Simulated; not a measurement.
Monolayer Mg (flat triangular-type, P6/mmm in the vacuum cell, 1 atoms) under equal strain ε along x and y, atoms relaxed, the unnamed program at the r²SCAN+D4 level (PAW). Strained cells keep size and symmetry, so buckling is not allowed; words on stability below refer to the unstrained layer.

| ε (%) | tension xx (N/m) |
|---|---|
| -4 | -1.99 |
| -2 | -0.90 |
| 0 | -0.01 |
| 2 | ? |
| 4 | 1.24 |

Question: Fit the shown tensions and predict the withheld one.

Answer: A parabola gives σ = -0.01 + 40.3ε + (-230)ε² N/m, whose slope estimates C11 + C12. At ε = 0.02 that is 0.70 N/m. The run itself gave 0.70 N/m.

The layer was typed in or built on a layer type; whether it exists free-standing was not checked. It is flat by the symmetry kept. Symmetry was held in the r²SCAN+D4 relaxation; its stability against distortions is not shown here. The pairwise dispersion correction was not fitted to metals.

Potentials: the later of the program's two PAW sets.
